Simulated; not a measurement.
Al₂P₃: settings compared

input.yaml:

```yaml
crystal:
  lattice:
    - [-4.146655, 0.0, 3.924602]
    - [4.146655, 0.0, 3.924602]
    - [0.0, 6.237031, 3.924602]
  atoms:
    - { symbol: Al, position: [0.75, 0.25, 0.5] }
    - { symbol: Al, position: [0.25, 0.75, 0.5] }
    - { symbol: P, position: [0.1246, 0.1246, 0.1424] }
    - { symbol: P, position: [0.267, 0.267, 0.8576] }
    - { symbol: P, position: [0.8754, 0.8754, 0.8576] }
    - { symbol: P, position: [0.733, 0.733, 0.1424] }
    - { symbol: P, position: [0.8565, 0.8565, 0.287] }
    - { symbol: P, position: [0.1435, 0.1435, 0.713] }
    - { symbol: Al, position: [0.71227, 0.28773, 0.0] }
    - { symbol: Al, position: [0.28773, 0.71227, 0.0] }
  symmetry: { tolerance: 0.0003 }
kpoints:
  mp_grid: { grid: [4, 4, 4], shift: [0, 0, 0] }
magnetization:
  spin_polarized: false
scf:
  occupations: { method: fermi_dirac }
hamiltonian:
  pseudopotentials: { kind: paw }
  xc: pbe
basis:
  ecutwfc: 420
output:
  forces: true
  stress: true
  eigenvalues: true
  write_density: true
  write_potential: true
  elf: true
  volumetric_format: npy
```

Launch command:

```bash
dft run input.yaml --threads 1 --pin off --max-ram 2560MiB --backend cpu --events-out ev --progress --plain --runs-dir out
```

Origin of the cell: a known structure type with other elements, at an estimated volume, so it need not be a known compound.

The smearing width isn't typed, so it takes its default of 0.1 eV.

Output of this run (shortened):

```
Pseudopotentials: kind: paw
Pseudopotential: Al, paw, valence charge 3, recommended cutoff 420 eV (normal), Al.paw
Pseudopotential: P, paw, valence charge 5, recommended cutoff 420 eV (normal), P.paw
Functional definition: PBE
  exchange = pbe_x(kappa = kappa, mu = beta*pi^2/3)
  correlation = pbe_c(beta = beta)
Crystal: 10 atoms, lattice volume = 203.003 Å³
Basis set: ecut = 420 eV, 4001 PW (Γ), exchange–correlation on 80×80×100 points (8 copies of the dense FFT grid, shifted against one another)
Bands: 31, of which v1, the nominal top of the filled ones, is band 21 counted from 1 (20 counted from 0)
Symmetry: 8 space group operations
Space group: Fmmm (ITA 69), of the structure as read, at distance tolerance 1.8e-3 Å
k-points: 18 of 64
[… 4 lines left out …]
Initial density: superposition of atomic densities (neutral atoms: chi_scale 0, normalization atom), corrected by the library's trained network
Functional: x = pbe(κ = 0.804, μ = 0.219515), c = pbe(β = 0.066725)
SCF iter   1: F=—  HF=-6668.947186 eV  Δρ=6.11e-3  dr2=1.79e-1
SCF iter   2: F=—  HF=-6668.918117 eV  Δρ=3.41e-3  dr2=5.80e-2
SCF iter   3: F=—  HF=-6668.907356 eV  Δρ=7.06e-4  dr2=1.80e-3
SCF iter   4: F=—  HF=-6668.907325 eV  Δρ=2.91e-4  dr2=4.17e-4
SCF iter   5: F=—  HF=-6668.907411 eV  Δρ=8.25e-5  dr2=2.88e-5
SCF iter   6: F=—  HF=-6668.907451 eV  Δρ=2.93e-5  dr2=4.36e-6  defer=1
SCF iter   7: F=—  HF=-6668.907455 eV  Δρ=7.60e-6  dr2=2.10e-7  defer=1
SCF iter   8: F=-6668.907455 eV  HF=-6668.907455 eV  Δρ=1.66e-6  dr2=1.27e-8
SCF 1 converged in 8 iterations: F = -6668.907455 eV  dr2 = 1.27e-8
SCF converged after 8 iterations
Free energy (F): -6668.907455 eV
Harris-Foulkes:  -6668.907455 eV  (|F-HF|=9.17e-10)
Internal energy: -6668.823797 eV  (E = F + TS)
E sigma→0 (E₀):  -6668.865626 eV
Entropy (-TS):   -0.083658 eV (-8.366 meV/atom)
Fermi energy:    6.474144 eV
--- Per-component energies (eV) ---
  E_band       = 5.835278
  E_kinetic    = 551.030502
  E_local      = -943.854365  (includes V_loc(G=0)·N_el)
  E_nonlocal   = 264.792024
  E_hartree    = 343.668237
  E_xc         = -537.245408
  E_vxc        = -491.575084  (∫ρ·V_xc dr)
  E_paw        = -5288.024694  (= ΣΔE_a)
  E_vpaw       = -61.896365  (= ΣTr[D̂ρ^β])
  E_aug_tail   = 0.000013  (compensation charges beyond the density's cutoff)
  E_ewald      = -1059.190106
  E_smearing   = -0.083658  (= −TS)
  Σ components = -6668.907455   (vs F -6668.907455, Δ=0.00e0)
--- Forces (eV/Å), atoms counted from 1 ---
  atom   1  Al     0.000000     0.000000     0.000000
  atom   2  Al     0.000000     0.000000     0.000000
  atom   3  P     -0.000000     6.589379    10.787597
[… 2 lines left out …]
  atom   6  P     -0.000000     6.589379   -10.787597
  atom   7  P      0.000000    12.693350     0.000000
  atom   8  P      0.000000   -12.693350     0.000000
  atom   9  Al     0.579869     0.000000     0.000000
  atom  10  Al    -0.579869     0.000000     0.000000
  max |Σ_I F_I| component: 3.55e-15 eV/Å
--- Stress (GPa, compression-positive) ---
       -2.370498       0.000000       0.000000
        0.000000      49.798451       0.000000
        0.000000       0.000000      48.029165
  P = ⅓ Tr σ = 31.8190 GPa (318.190 kbar)
```

The same input was run again with these changes:

1. `scf.convergence.dr2_threshold` default → 0.0001; `kpoints.mp_grid.grid` [4, 4, 4] → [3, 3, 3]
2. `basis.ecutrho_ratio` default → 12
3. `basis.ecutwfc` 420 → "58.8 Ry"; `scf.convergence.dr2_threshold` default → 1.0e-05
4. `crystal.symmetry` misspelt as symmetr; `scf.max_iter` default → 60

```json
{"run": "base", "end": "converged", "SCF iterations": "8", "P (GPa)": "31.82", "max force component (eV/Å)": "12.693", "moment (μB)": "–", "ΔE(σ→0) (meV/atom)": "0"}
{"run": "1", "end": "converged", "SCF iterations": "6", "P (GPa)": "31.86", "max force component (eV/Å)": "12.703", "moment (μB)": "–", "ΔE(σ→0) (meV/atom)": "9.23"}
{"run": "2", "end": "converged", "SCF iterations": "8", "P (GPa)": "31.82", "max force component (eV/Å)": "12.693", "moment (μB)": "–", "ΔE(σ→0) (meV/atom)": "0.00"}
{"run": "3", "end": "converged", "SCF iterations": "6", "P (GPa)": "31.81", "max force component (eV/Å)": "12.692", "moment (μB)": "–", "ΔE(σ→0) (meV/atom)": "-0.55"}
{"run": "4", "end": "input refused", "SCF iterations": "0", "P (GPa)": "–", "max force component (eV/Å)": "–", "moment (μB)": "–", "ΔE(σ→0) (meV/atom)": "–"}
```

Energies are compared only where functional, datasets, charge and starting cell are the same.

Not properties of the system: run 1 (too coarse or loose: `scf.convergence.dr2_threshold` = 0.0001, `kpoints.mp_grid.grid` = [3, 3, 3]).

Caveats of the base run: the given cell is far from equilibrium, with atoms too close or a volume far off; the k mesh is coarse if the cell is a metal.

Run 1: the SCF threshold is loose for forces.
Run 3: the SCF threshold is loose for forces.

Time of the base run: 11 s on 1 thread of Intel(R) Xeon(R) Platinum 8259CL CPU @ 2.50GHz (Skylake/Cascade Lake), with other jobs on the host, peak memory 0.48 GiB, from the program's own first density.
